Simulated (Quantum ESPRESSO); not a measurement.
Ba$_{2}$CaMoO$_{6}$: field gradients at the nuclei

```yaml
crystal:
  lattice:
    - [0.00000, 4.19006, 4.19006]
    - [4.19006, 0.00000, 4.19006]
    - [4.19006, 4.19006, 0.00000]
  atoms:
    - { symbol: Ba, position: [0.25000, 0.25000, 0.25000] }
    - { symbol: Ba, position: [0.75000, 0.75000, 0.75000] }
    - { symbol: Ca, position: [0.00000, 0.00000, 0.00000] }
    - { symbol: Mo, position: [0.50000, 0.50000, 0.50000] }
    - { symbol: O, position: [0.72975, 0.27025, 0.27025] }
    - { symbol: O, position: [0.27025, 0.72975, 0.27025] }
    - { symbol: O, position: [0.27025, 0.72975, 0.72975] }
    - { symbol: O, position: [0.72975, 0.27025, 0.72975] }
    - { symbol: O, position: [0.27025, 0.27025, 0.72975] }
    - { symbol: O, position: [0.72975, 0.72975, 0.27025] }
```
The cell was made here from an entry of the Crystallography Open Database (unchecked): atoms relaxed with PBE in the measured cell (PBE without dispersion, pw.x of a modified build of Quantum ESPRESSO, symmetry kept).  Stability against distortions was not tested. The run has no spin polarisation.

Computed: field gradients by PBE PAW (JTH datasets; density from pw.x of Quantum ESPRESSO, gradients reconstructed from it by a script), 22.5 Ha, k-mesh 5×5×5 through Γ.

```tsv
site	site symmetry	Vzz (a.u.)	η_Q	∣C_Q∣ (MHz)
Ba (atoms 1, 2)	-43m	0	–	0 (¹³⁷Ba)
Ca (atom 3)	m-3m	0	–	0 (⁴³Ca)
Mo (atom 4)	m-3m	0	–	0 (⁹⁵Mo)
O (atoms 5, 6, 7, 8, 9, 10)	4mm	-0.084	0.00	0.50 (¹⁷O)
```

Quadrupole moments taken as inputs (sizes, barn, from the tables of PySCF and pymatgen): ¹³⁷Ba 0.245, ⁴³Ca 0.0408, ⁹⁵Mo 0.022, ¹⁷O 0.0256.

Principal values are ordered |Vxx| ≤ |Vyy| ≤ |Vzz|, η = (Vxx − Vyy)/Vzz, and C_Q = eQVzz/h is given by its size. Cores are frozen. Against all-electron runs on small test molecules, this scheme's |Vzz| missed by −2 to +6 % on O.
